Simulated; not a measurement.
A starting guess for SiSnO3:

```
CELL_PARAMETERS angstrom
      3.66238     0.00000     0.00000
      0.00000     3.66238     0.00000
      0.00000     0.00000     3.74692
ATOMIC_POSITIONS crystal
  Si 0.50000 0.50000 0.45170
  Sn 0.00000 0.00000 0.00000
  O  0.50000 0.50000 0.89730
  O  0.50000 0.00000 0.37850
  O  0.00000 0.50000 0.37850
```

Problem. What pressure and largest force component does PBEsol in a plane-wave PAW code find here?

Solution. 3.7 GPa and 0.93 eV/Å.

Problem. Cell and atoms are relaxed under the start's symmetry. What changes?

Solution. The volume grows by 12.0 % and the energy changes by -87 meV/atom; space group P4mm. Structure at the end of this first relaxation, on a coarse k-mesh:
```
CELL_PARAMETERS angstrom
      3.46574     0.00000     0.00000
      0.00000     3.46574     0.00000
      0.00000     0.00000     4.68823
ATOMIC_POSITIONS crystal
  Si 0.50000 0.50000 0.49032
  Sn 0.00000 0.00000 0.01479
  O  0.50000 0.50000 0.83820
  O  0.50000 0.00000 0.38135
  O  0.00000 0.50000 0.38135
```

The cell is a constructed one: a structure type filled with these elements; neither database checked (COD, Materials Project) lists it. Its standing as an ambient phase is unchecked. The cell was relaxed with PBEsol under the symmetry of its start; whether a distortion lowers the energy is not shown. Spin–orbit coupling is left out wherever it is not named.

Potentials: the later of the program's two PAW sets.
